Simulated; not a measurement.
WS2:
Space group P-6m2 (No. 187); a = b = 3.1539 Å, c = 6.7017 Å, α = β = 90.00°, γ = 120.00°

```tsv
atom	site	symmetry	x	y	z
W	1a	-6m2	0.0000	0.0000	0.0000
S	2h	3m.	0.3333	0.6667	0.2352
```

This is the PBE+D3(BJ)-relaxed structure.

**Question.** All from PBE+D3(BJ) (plane waves, PAW), unless another level is named. Predict the smallest direct gap on the standard path.

**Answer.** 1.90 eV.

**Question.** And the hole effective mass?

**Answer.** 0.62, 1.2, 1.2 mₑ (principal values).

**Question.** Predict the formation energy from the elements (no fitted shifts).

**Answer.** -847 meV/atom.

**Question.** What about the band gap?

**Answer.** 1.32 eV (indirect).

**Question.** What about the weight of the valence-edge state by species (Voronoi cells)?

**Answer.** W 59 %, S 41 %.

The workflow started from a Materials Project entry (that database holds measured and hypothetical structures alike); the Crystallography Open Database copy checked does not list it. It is not the phase usual at ambient conditions (space group No. 194). The cell keeps a stress of up to 0.3 GPa. The PBE+D3(BJ) relaxation kept the symmetry of its start. At this level the phase is mechanically unstable. No spin polarisation was allowed. The references are the lowest solids computed at this level, not always the standard phases. Spin–orbit coupling is left out wherever it is not named.

Potentials: the later of the program's two PAW sets.
